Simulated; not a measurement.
## YSiNO2: computed property card

YSiNO$_{2}$:
```
CELL_PARAMETERS angstrom
      3.57465     0.00000     0.00000
      0.00000     3.57465     0.00000
      0.00000     0.00000     3.68518
ATOMIC_POSITIONS crystal
  Y  0.00000 0.00000 0.50000
  Si 0.50000 0.50000 0.00000
  N  0.50000 0.50000 0.50000
  O  0.50000 0.00000 0.00000
  O  0.00000 0.50000 0.00000
```

Space group P4/mmm (No. 123); conventional cell a = 3.5746 Å, b = 3.5746 Å, c = 3.6852 Å, α = 90.00°, β = 90.00°, γ = 90.00°.

Method: plane-wave PAW PBEsol. The cell and atoms are relaxed at this level. Other levels are named where they apply.

Cell and energy:

```
Quantity                                                       Result
-----------------------------------------------------  --------------
Volume per atom                                               9.42 Å³
Density                                                    5.75 g/cm³
Formation energy from the elements (no fitted shifts)  -2401 meV/atom
```

Electronic structure:

```
Item                                                                               Value
------------------------------------------------  --------------------------------------
Band gap                                                              1.51 eV (indirect)
Valence-band maximum                                                                at A
Conduction-band minimum                                                             at Γ
Smallest direct gap on the standard path                                         2.06 eV
Electron effective mass                           0.33, 0.33, 0.39 mₑ (principal values)
Electron effective mass with spin–orbit coupling  0.33, 0.33, 0.39 mₑ (principal values)
Hole effective mass with spin–orbit coupling      0.41, 0.60, 0.64 mₑ (principal values)
HSE06 gap on the PBEsol cell                                                     2.89 eV
Gap with spin–orbit coupling                                                     1.50 eV
```

Mechanics:

```
Item                                                                                                     Value
--------------------------------------------  ----------------------------------------------------------------
Bulk modulus (Birch–Murnaghan fit)                                                                     254 GPa
Pressure derivative B′                                                                                     4.2
Elastic constants (relaxed ions, GPa)         C11 = 431, C12 = 161, C13 = 175, C33 = 409, C44 = 237, C66 = 210
Mechanical stability                                                    stable (all eigenvalues of C positive)
Hill bulk and shear moduli                                                                     255 and 180 GPa
Young's modulus                                                                                        436 GPa
Poisson's ratio                                                                                           0.21
Debye temperature from the elastic constants                                                             871 K
```

Dielectric response:

```
Property                                                                                  Value
--------------------------------------------------------  -------------------------------------
Electronic dielectric constant ε∞ (DFPT)                              6.04 (xx = yy), 5.29 (zz)
Static dielectric constant ε0 (ions relaxed, cell fixed)               109 (xx = yy), 57.9 (zz)
Born charges (a third of the trace)                       Y +4.39, Si +4.07, N -3.28, O -2.59 e
```

Phonons:

```
Quantity                                                                 Result
--------------------------------------------------  ---------------------------
Highest zone-centre frequency (without LO–TO term)                    24.36 THz
Zone-centre stability                                    no imaginary mode at Γ
Dynamical stability on the path                     unstable, down to 256i cm⁻¹
```

The start of the workflow was typed in or built on a structure type; neither database checked (COD, Materials Project) lists it. COD files the formula under space group No. 15, 63. Whether it is the stable phase at ambient conditions was not checked. Symmetry was held in the PBEsol relaxation. No spin polarisation was allowed. The references are the lowest solids computed at this level, not always the standard phases (solids in place of the gases). Spin–orbit coupling is left out wherever it is not named.

Potentials: the later of the program's two PAW sets.
